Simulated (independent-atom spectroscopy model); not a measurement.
Calculated: specular X-ray reflectivity by Parratt recursion with Névot-Croce roughness and Henke factors; no beam divergence or background; θ is the grazing angle of incidence, not 2θ. Photon energy 10000 eV (λ = 1.2398 Å).

Q: A film of AlAs lies on SiO₂ (density 2.2 g/cm³, roughness 0.14 nm). What thickness, density and surface roughness give this curve?

(θ (°), log₁₀ R): (0.080, -0.01), (0.110, -0.01), (0.140, -0.02), (0.170, -0.02), (0.200, -0.09), (0.230, -0.66), (0.260, -1.26), (0.290, -1.25), (0.320, -1.96), (0.350, -2.08), (0.380, -1.90), (0.410, -2.25), (0.440, -2.89), (0.470, -2.56), (0.500, -2.50), (0.530, -2.90), (0.560, -3.46), (0.590, -3.04), (0.620, -2.98), (0.650, -3.37), (0.680, -3.98), (0.710, -3.49), (0.740, -3.37), (0.770, -3.72), (0.800, -4.50), (0.830, -3.94), (0.860, -3.74), (0.890, -4.01), (0.920, -4.95), (0.950, -4.41), (0.980, -4.08), (1.010, -4.27), (1.040, -5.18), (1.070, -4.94), (1.100, -4.42), (1.130, -4.51), (1.160, -5.24), (1.190, -5.61), (1.220, -4.78), (1.250, -4.75)

A: The curve was made with thickness 27.6 nm, density 3.7 g/cm³ and roughness 0.7 nm. In a fit the fringe spacing fixes the thickness, the fringe contrast, and the critical angle where the film's is the higher one, the density, and the decay at high angle the roughness. Three successive clear minima on this grid, from 0.92° to 1.19°, give λ/(2Δsin θ) ≈ 26 nm without a refraction correction.
